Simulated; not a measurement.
Input:

YN (rock salt)

```xyz
4
Lattice="0.0000 4.8957 4.8957 2.4478 0.0000 2.4478 2.4478 2.4478 0.0000" Properties=species:S:1:pos:R:3 pbc="T T T"
N      0.0000     0.0000     0.0000
N      0.0000     2.4478     2.4478
Y      2.4478     2.4478     2.4478
Y      2.4478     4.8957     4.8957
```

In each cell atom 1 (N, nearest neighbour Y at 2.448 Å; its periodic images, 3.5 Å or more away, move with it) moves by s·(-1.000, 0.000, 0.000) (towards the nearest neighbour), the rest being held.

These are r2SCAN (plane waves to 500 eV, PAW, scalar-relativistic) values and carry that method's errors. k mesh 9×9×9 (Γ-centred), Fermi-Dirac smearing 0.05 eV. Energies are smeared free energies. Left out: 4 of 11 points, with atoms too close for the PAW data. YN is run without spin polarisation. YN was relaxed with its symmetry unable to fall. The zero of ΔE is the undisplaced structure.

The scan covers s from -0.438 to 0.438 Å in 7 points.

Task: Is this a single well or a double well?

Result: A single well with its minimum at or next to zero displacement.

Task: Is the energy the same for equal positive and negative displacements?

Result: Even: the same for both signs. With its periodic images moving along, the atom's site symmetry in this cell is -3m.

Task: What force acts on the atom along the line at s = -0.438 Å?

Result: 4.99 eV/Å.

Task: What is the energy change at s = 0.438 Å?

Result: 843 meV/cell.

Task: What is the force constant k = d²E/ds² of this move at s = 0?

Result: 6.18 eV/Å².

(A displaced cell: forces are minus the slopes of the energy, force constants its curvatures, and phonons follow from these.)
